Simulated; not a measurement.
HfBiO and its competing phases

Theory: DFT PBE, scalar-relativistic, plane waves, PAW. All cells share a 420 eV cutoff and Γ-centred k meshes spaced at most about 0.3 Å⁻¹ (about 0.25 or finer for metals, 2π included). No spin polarisation.

Energies over the elements count from the elements' standard structures at the same level (O₂ as a molecule), with no fitted energy shifts.

Temperature and zero-point effects are left out. No dispersion correction is applied, so the spacing and binding between layers, chains or molecules are poorly described (HfBiO P4/nmm). These runs have no spin–orbit coupling, which can matter for Bi and Hf.

The competitors are the elements and 12 reference phases of this chemical system (from databases or known types, among them Bi13O20, Bi2O3, Bi2O5, Bi3O2, Bi4O7, BiO2, Hf2Bi, Hf3Bi), relaxed at the same level; other known phases may be missing.

The candidate was reached from: BiOF type (P4/nmm).

```cif
data_structure
_symmetry_space_group_name_H-M 'P4/nmm:1'
_symmetry_Int_Tables_number 129
_cell_length_a 3.5706
_cell_length_b 3.5706
_cell_length_c 10.2530
_cell_angle_alpha 90.000
_cell_angle_beta 90.000
_cell_angle_gamma 90.000
_cell_volume 130.72
loop_
_atom_site_label
_atom_site_type_symbol
_atom_site_symmetry_multiplicity
_atom_site_Wyckoff_symbol
_atom_site_fract_x
_atom_site_fract_y
_atom_site_fract_z
_atom_site_occupancy
Hf1 Hf 2 c 0.00000 0.50000 0.88259 1
Bi1 Bi 2 c 0.00000 0.50000 0.31996 1
O1 O 2 a 0.00000 0.00000 0.00000 1
```

The lowest competing mixture at this composition:

| phase | space group | source | share of atoms | ΔE_f (eV/atom) |
| --- | --- | --- | --- | --- |
| HfBi2 | Pnnm (No. 58) | Materials Project | 0.5000 | -0.127 |
| HfO2 | P2_1/c (No. 14) | COD | 0.5000 | -3.461 |

Question: What are the hull's energy here, the candidate's formation energy and its margin?

Answer: The hull lies at -1.794 eV/atom, the weighted sum of the last column. The candidate has -1.734 eV/atom, which is 60 meV/atom above it. The candidate matches no cell in the subsets of the Crystallography Open Database and the Materials Project at hand. It is metastable at best. Whether it is a true minimum wasn't tested by phonons.
